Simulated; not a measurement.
Consider the following.

GaAs:
```
GaAs
1.0
    6.92750     0.00000     0.00000
    0.00000     6.92750     0.00000
    0.00000     0.00000     6.92750
Ga As
8 8
Cartesian
  2.36959   2.36959   2.36959
  4.55791   4.55791   4.55791
  1.09416   4.55791   5.83334
  5.83334   2.36959   1.09416
  5.83334   1.09416   4.55791
  1.09416   5.83334   2.36959
  4.55791   5.83334   1.09416
  2.36959   1.09416   5.83334
  0.96965   0.96965   0.96965
  5.95785   5.95785   5.95785
  2.49410   5.95785   4.43340
  4.43340   0.96965   2.49410
  4.43340   2.49410   5.95785
  2.49410   4.43340   0.96965
  5.95785   4.43340   2.49410
  0.96965   2.49410   4.43340
```

This is the PBEsol-relaxed structure.

Problem. All from PBEsol in a plane-wave PAW code, unless another level is named. Predict the electronic character.

Solution. no gap, with almost no states at the Fermi level (zero-gap or semimetallic).

Problem. And the formation energy from the elements (no fitted shifts)?

Solution. -19 kJ/mol of atoms.

Problem. Predict the gap with spin–orbit coupling.

Solution. none (metallic).

Space group Pa-3. The workflow started from a Materials Project entry (that database holds measured and hypothetical structures alike); the Crystallography Open Database copy checked does not list it. It is not the phase usual at ambient conditions (space group No. 216). The PBEsol relaxation kept the symmetry of its start; its stability against distortions is not shown here. The references are the lowest solids computed at this level, not always the standard phases. Scalar-relativistic: spin–orbit coupling is off unless named, which matters more the heavier the elements.

Potentials: the earlier of the program's two PAW sets. The files were generated under PBE; for other functionals the program regenerates the frozen cores, and for LDA and PBEsol the local potential too.
